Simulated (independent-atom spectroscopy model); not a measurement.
**X-ray reflectivity of Ru / ZnO / Al / Ti / SiC**

Simulated: specular X-ray reflectivity by Parratt recursion with Névot-Croce roughness and Henke factors; no beam divergence or background; θ is the grazing angle of incidence, not 2θ. Photon energy 17479.3 eV; layers from the top.

| layer | density (g/cm³) | thickness (nm) | roughness of its top (nm) |
| --- | --- | --- | --- |
| Ru | 12.32 | 11.7 | 0.3 |
| ZnO | 4.9 | 4.77 | 0.76 |
| Al | 2.4 | 10.7 | 0.71 |
| Ti | 3.95 | 39.4 | 0.55 |
| SiC | 3.21 | substrate | 0.69 |

```
θ (°)  log₁₀ R
 0.06     0.00
 0.07    -0.01
 0.08    -0.01
 0.09    -0.01
  0.1    -0.01
 0.11    -0.01
 0.12    -0.01
 0.13    -0.01
 0.14    -0.02
 0.15    -0.02
 0.16    -0.02
 0.17    -0.03
 0.18    -0.04
 0.19    -0.06
  0.2    -0.09
 0.21    -0.14
 0.22    -0.21
 0.23    -0.34
 0.24    -0.57
 0.25    -0.88
 0.26    -1.33
 0.27    -1.57
 0.28    -1.68
 0.29    -1.71
  0.3    -1.67
 0.31    -1.64
 0.32    -1.50
 0.33    -1.44
 0.34    -1.46
 0.35    -1.49
 0.36    -1.63
 0.37    -1.85
 0.38    -2.05
 0.39    -2.33
  0.4    -2.59
 0.41    -2.69
 0.42    -2.82
 0.43    -2.67
 0.44    -2.48
 0.45    -2.35
 0.46    -2.20
 0.47    -2.16
 0.48    -2.20
 0.49    -2.26
  0.5    -2.39
 0.51    -2.61
 0.52    -2.79
 0.53    -2.94
 0.54    -3.07
 0.55    -3.08
```

The reflectivity stays below one half from 0.23° on. Away from its ends the grid shows 2 minima deeper than 0.02 in log₁₀ R, and log₁₀ R is -3.1 at 0.55°. Above the critical angle this step would barely resolve the fastest fringes.
